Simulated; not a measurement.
**A table of calculated ¹⁷O parameters**

Computed with an electronic-structure code: DFT, PBE, plane waves and PAW, scalar-relativistic, 420 eV cutoff. Q = -25.58 mb (Pyykkö 2018), I = 5/2. The cells come from the COD and the Materials Project (computed, not necessarily observed phases), with the atoms as given or relaxed (PBE, cell held). Calculated pressures reach 3 GPa in size and forces 0.4 eV/Å in them. Spin–orbit coupling is left out, which moves gradients at and beside heavy atoms (Bi, Ce, La, Tl) by some per cent and at some sites by far more. At most two sites a crystal are listed; metals, magnetic cells and gradients under 0.03 × 10²¹ V/m² (0.12 where the gap is under 1 eV) that symmetry doesn't force to zero are left out, and those under about 0.1 are uncertain even in sign.

```csv
crystal,space group,first shell of O,C_Q (MHz),η
TiTl2I6O18,R-3,"1 I at 1.83 Å; also 1 I at 2.49 Å, 1 Tl at 3.00 Å",-9.51,0.19
Na2Se2O7,P-1,1 Se at 1.64 Å; also 2 Na at 2.43–2.44 Å,-11.2,0.21
Na2Se2O7,P-1,1 Se at 1.63 Å; also 1 Na at 2.36 Å,-11.5,0.18
SrCaLaBiO6,P-4n2,"1 Bi at 2.10 Å, 1 Ca at 2.21 Å, angle 180°; also 2 Sr at 2.99 Å, 2 La at 2.99 Å",-3.86,0.43
NaCaCeBiO6,P-4n2,"1 Bi at 2.12 Å, 1 Ce at 2.20 Å, angle 180°; also 2 Na at 2.95 Å, 2 Ca at 2.95 Å",-5.05,0.35
KAs4H3O12,P1,"2 As at 1.86 Å, angle 97°; also 2 As at 2.72–3.15 Å, 1 K at 3.19 Å",7.10,0.97
TiTl2I6O18,R-3,"1 I at 1.89 Å, 1 Ti at 1.96 Å, angle 137°; also 1 Tl at 2.99 Å",-7.68,0.10
KAs4H3O12,P1,"1 H at 0.99 Å, 1 As at 1.79 Å, angle 108°; also 2 K at 2.89–3.33 Å",9.02,0.80
MgCl2O8,P2_1/c,"1 Cl at 1.46 Å, 1 Mg at 2.07 Å, angle 139°",-12.3,0.08
MgCl2O8,P2_1/c,"1 Cl at 1.47 Å, 1 Mg at 2.08 Å, angle 139°",-12.3,0.09
Cd5B3O9F,Cm,"1 B at 1.38 Å, 3 Cd at 2.28–2.53 Å; also 1 Cd at 3.01 Å",3.05,0.93
Cd5B3O9F,Cm,"1 B at 1.38 Å, 3 Cd at 2.24–2.49 Å",4.49,0.37
SrCaLaBiO6,P-4n2,"1 Bi at 2.13 Å, 1 Ca at 2.32 Å, 1 La at 2.49 Å, 1 Sr at 2.69 Å",-5.18,0.30
NaCaCeBiO6,P-4n2,"1 Bi at 2.14 Å, 1 Ce at 2.24 Å, 1 Ca at 2.48 Å, 1 Na at 2.72 Å",-5.66,0.26
```

By the number of first neighbours, |C_Q| spans 9.5 to 11 MHz with 1, 3.9 to 12 MHz with 2, 3.0 to 5.7 MHz with 4.

Where η is near 1 the sign of C_Q means little.

Timing: 7 timed runs behind this (inputs of 18 to 27 atoms) took 41 s to 4.3 min of wall time each (median 2.5 min), on 2 threads of various Arm Neoverse and Intel Xeon processors. Launch command: `dft run input.yaml --threads 2 --pin off --max-ram 5120MiB --backend cpu --events-out ev --progress --plain --runs-dir out`. The hosts were shared, so the times are rough. The program was a development build.
